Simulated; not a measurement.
Property card for MoIr

MoIr:
```
MoIr
1.0
    2.73566     0.00000     0.00000
    0.00000     2.73566     0.00000
    0.00000     0.00000     3.88330
Ir Mo
1 1
Direct
  0.00000   0.00000   0.00000
  0.50000   0.50000   0.50000
```

Space group P4/mmm (No. 123), L1₀ or tetragonal B2; conventional cell a = b = 2.7357 Å, c = 3.8833 Å, α = β = γ = 90.00°.

Method: DFT-PBEsol with PAW potentials. The cell and atoms are relaxed at this level. Other levels are named where they apply.

### Cell and energy

```
Item                                                           Value
-----------------------------------------------------  -------------
Volume per atom                                             14.53 Å³
Density                                                  16.47 g/cm³
Formation energy from the elements (no fitted shifts)  -0.31 eV/atom
```

### Electronic structure

```
Property                                                                    Result
------------------------------------  --------------------------------------------
Electronic character                                             metallic (no gap)
Density of states at the Fermi level  0.48 states/eV per atom (mean over ±0.08 eV)
Gap with spin–orbit coupling                                       none (metallic)
```

### Mechanics

```
Quantity                                                                                                 Result
--------------------------------------------  -----------------------------------------------------------------
Bulk modulus (Birch–Murnaghan fit)                                                                      339 GPa
Pressure derivative B′                                                                                      4.6
Elastic constants (relaxed ions, GPa)         C11 = 677, C12 = 99.6, C13 = 237, C33 = 563, C44 = 243, C66 = 102
Mechanical stability                                                     stable (all eigenvalues of C positive)
Hill bulk and shear moduli                                                                      340 and 193 GPa
Young's modulus                                                                                         488 GPa
Poisson's ratio                                                                                            0.26
Debye temperature from the elastic constants                                                              465 K
```

### Phonons

```
Quantity                                        Value
-----------------------------  ----------------------
Highest zone-centre frequency                169 cm⁻¹
Zone-centre stability          no imaginary mode at Γ
```

The start of the workflow was typed in or built on a structure type; neither database checked (COD, Materials Project) lists it. COD files the formula under space group No. 51. Its standing as an ambient phase is unchecked. Symmetry was held in the PBEsol relaxation. No spin polarisation was allowed. As this level gives no gap, shear constants depend on the k-mesh and smearing (Fermi–Dirac, 0.1 eV here). As this level gives no gap, phonon frequencies hold no LO–TO term and depend on the k-mesh and smearing (Fermi–Dirac, 0.1 eV here). Axis ratios of metals converge slowly with the k-mesh, so a and c are less sure than the volume. The references are the lowest solids computed at this level, not always the standard phases. Scalar-relativistic: spin–orbit coupling is off unless named, which matters more the heavier the elements.

Potentials: the earlier of the program's two PAW sets. The files were generated under PBE; for other functionals the program regenerates the frozen cores, and for LDA and PBEsol the local potential too.
